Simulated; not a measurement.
SiO2:
Space group P4₁2₁2 (No. 92); a = b = 5.0836 Å, c = 7.1000 Å, α = β = γ = 90.00°

| atom | site | symmetry | x | y | z |
|---|---|---|---|---|---|
| Si | 4a | ..2 | 0.2939 | 0.2939 | 0.0000 |
| O | 8b | 1 | 0.2412 | 0.0935 | 0.1742 |

Relaxed at zero pressure with the unnamed program at the PBE level (PAW).

### Question
The volume is raised by 9 % and shape and atoms relax at that volume. What pressure results, and how do the axes share the change?

### Answer
-1.2 GPa; a 2.7 %, b 2.7 %, c 3.4 %; the energy rises by 5 meV/atom.

### Question
The gap sampled on the k-mesh is 5.51 eV before. And after?

### Answer
5.39 eV.

### Question
Give the new structure.

### Answer

Space group P4₁2₁2 (No. 92); a = 5.2190 Å, b = 5.2190 Å, c = 7.3427 Å, α = 90.00°, β = 90.00°, γ = 90.00°

```csv
atom,site,symmetry,x,y,z
Si,4a,..2,0.2757,0.2757,0.0000
O,8b,1,0.2469,0.0557,0.1549
```

The phase is kept; no other phase was compared at this pressure.

Space group P4_12_12. The PBE relaxation kept the symmetry of its start.

Potentials: the later of the program's two PAW sets.
